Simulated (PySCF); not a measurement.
## C4H7BN2 (SMILES CB1C=NCN=C1): properties at several levels of theory

```json
[
 {"quantity": "dipole moment", "value": "1.63 D", "level": "M06-2X/def2-TZVP, PySCF", "conditions": "[1]"},
 {"quantity": "dipole moment", "value": "1.21 D", "level": "PBE/def2-TZVP, PySCF", "conditions": "[1]"},
 {"quantity": "highest occupied level", "value": "-7.88 eV", "level": "M06-2X/def2-TZVP, PySCF", "conditions": "[1]"},
 {"quantity": "highest occupied level", "value": "-5.11 eV", "level": "PBE/def2-TZVP, PySCF", "conditions": "[1]"},
 {"quantity": "mean static polarisability", "value": "71.9 bohr³", "level": "M06-2X/def2-TZVP, PySCF", "conditions": "[1]"},
 {"quantity": "mean static polarisability", "value": "76.0 bohr³", "level": "PBE/def2-TZVP, PySCF", "conditions": "[1]"},
 {"quantity": "orbital gap", "value": "6.34 eV", "level": "M06-2X/def2-TZVP, PySCF", "conditions": "[1]"},
 {"quantity": "orbital gap", "value": "1.77 eV", "level": "PBE/def2-TZVP, PySCF", "conditions": "[1]"}
]
```

[1] gas phase, geometry PBE0-D3(BJ)/def2-SVP.

Each value carries the errors of the level beside it; levels differ from row to row.
